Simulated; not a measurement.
A plane-wave DFT run (scalar-relativistic PAW potentials unless the input names others): input and command.

```yaml
crystal:
  lattice:
    - [2.13864244, 0.0, 0.0]
    - [0.0, 2.13864244, 0.0]
    - [0.0, 0.0, 2.13864244]
  atoms:
    - { symbol: Ti, position: [0.5, 0.5, 0.5] }
    - { symbol: Re, position: [0.0, 0.0, 0.0] }
basis:
  ecutwfc: 500
kpoints:
  mp_grid: { grid: [14, 14, 14] }
hamiltonian:
  xc: r2scan
scf:
  occupations: { method: gaussian, width: 0.1 }
  max_iter: 80
output:
  forces: true
  eigenvalues: true
  stress: true
```

```bash
dft run input.yaml --threads 1 --pin off --max-ram 1331MiB --backend cpu --events-out ev --progress --plain --runs-dir out
```

Abridged log:
```
Basis set: ecut = 500 eV, 251 PW (Γ), exchange–correlation on 64×64×64 points (64 copies of the dense FFT grid, shifted against one another)
Bands: 18, of which v1, the nominal top of the filled ones, is band 14 counted from 1 (13 counted from 0)
Symmetry: 48 space group operations
k-points: 120 of 2744
SCF iter   1: F=—  HF=-13439.553539 eV  |F-HF|=—  |Δ(HF+E_count)|=         —  Δρ=1.80e0  dr2=2.96e2  dr2_τ=3.09e1  ethr=1.77e-3  ⟨swp⟩=6.3  Hψ=12638  notcnv=0
SCF iter   2: F=—  HF=-13347.277290 eV  |F-HF|=—  |Δ(HF+E_count)|=    9.23e1  Δρ=8.85e-1  dr2=7.20e1  dr2_τ=7.85e0  ethr=1.77e-3  ⟨swp⟩=6.8  Hψ=9022  notcnv=0  defer=49
SCF iter   3: F=—  HF=-13332.942414 eV  |F-HF|=—  |Δ(HF+E_count)|=    1.43e1  Δρ=5.03e-1  dr2=2.30e1  dr2_τ=2.87e0  ethr=1.77e-3  ⟨swp⟩=6.7  Hψ=8973  notcnv=0  defer=62
SCF iter   4: F=—  HF=-13329.026100 eV  |F-HF|=—  |Δ(HF+E_count)|=    3.92e0  Δρ=7.49e-2  dr2=2.85e-1  dr2_τ=1.96e-1  ethr=1.77e-3  ⟨swp⟩=4.9  Hψ=6849  notcnv=0  defer=62
SCF iter   5: F=—  HF=-13329.018368 eV  |F-HF|=—  |Δ(HF+E_count)|=   7.73e-3  Δρ=1.91e-2  dr2=2.12e-2  dr2_τ=5.38e-3  ethr=1.06e-3  ⟨swp⟩=3.1  Hψ=4844  notcnv=0  defer=66
SCF iter   6: F=—  HF=-13329.030633 eV  |F-HF|=—  |Δ(HF+E_count)|=   1.23e-2  Δρ=3.32e-3  dr2=3.50e-4  dr2_τ=1.87e-4  ethr=7.86e-5  ⟨swp⟩=2.6  Hψ=3606  notcnv=0  defer=66
SCF iter   7: F=—  HF=-13329.031247 eV  |F-HF|=—  |Δ(HF+E_count)|=   6.14e-4  Δρ=3.49e-4  dr2=3.63e-6  dr2_τ=5.38e-6  ethr=1.30e-6  ⟨swp⟩=2.1  Hψ=3649  notcnv=0  defer=65
SCF iter   8: F=—  HF=-13329.031253 eV  |F-HF|=—  |Δ(HF+E_count)|=   5.82e-6  Δρ=7.18e-5  dr2=3.49e-7  dr2_τ=4.99e-8  ethr=1.34e-8  ⟨swp⟩=2.6  Hψ=3769  notcnv=0  defer=65
SCF iter   9: F=-13329.031253 eV  HF=-13329.031253 eV  |F-HF|=3.08e-8  |Δ(HF+E_count)|=   4.65e-8  Δρ=1.85e-5  dr2=3.11e-8  dr2_τ=1.62e-9  ethr=3.70e-10  ⟨swp⟩=9.2  Hψ=13187  notcnv=0
SCF 1 converged in 9 iterations: F = -13329.031253 eV  dr2 = 3.11e-8
SCF converged after 9 iterations
Free energy (F): -13329.031253 eV
Harris-Foulkes:  -13329.031253 eV  (|F-HF|=3.08e-8)
Internal energy: -13329.026888 eV  (E = F + TS)
E sigma→0 (E₀):  -13329.029070 eV
Entropy (-TS):   -0.004364 eV (-2.182 meV/atom)
Fermi energy:    64.100908 eV
--- Forces (eV/Å), atoms counted from 1 ---
  atom   1  Ti     0.00000000     0.00000000     0.00000000
  atom   2  Re     0.00000000     0.00000000     0.00000000
--- Stress (GPa, compression-positive) ---
     2257.788867       0.000000       0.000000
        0.000000    2257.788867       0.000000
        0.000000       0.000000    2257.788867
  P = ⅓ Tr σ = 2257.7889 GPa (22577.889 kbar)
```

Problem. The run was meant for a cell not far from equilibrium. What is wrong with this input?

Solution. The fault is a lattice far too small (lattice vectors times 0.700). Setting it back cures it. The run converged all the same, with an energy at zero smearing 28.5 eV/atom above the reference's, pressure 2257.79 GPa, largest force 0.000 eV/Å, no gap on the mesh, so convergence alone doesn't show that an input is right. A reference run of the cell with lattice vectors 3.0552 0.0000 0.0000; 0.0000 3.0552 0.0000; 0.0000 0.0000 3.0552 Å and the atoms in their places converged with pressure 12.43 GPa, largest force 0.000 eV/Å, no gap on the mesh.

Of two timed runs behind this (inputs of 2 atoms), the shorter took 9.9 s of wall time and the longer 19 s, on one thread (processor not recorded). Of these: r2SCAN single point, 19 s. The program was a development build.
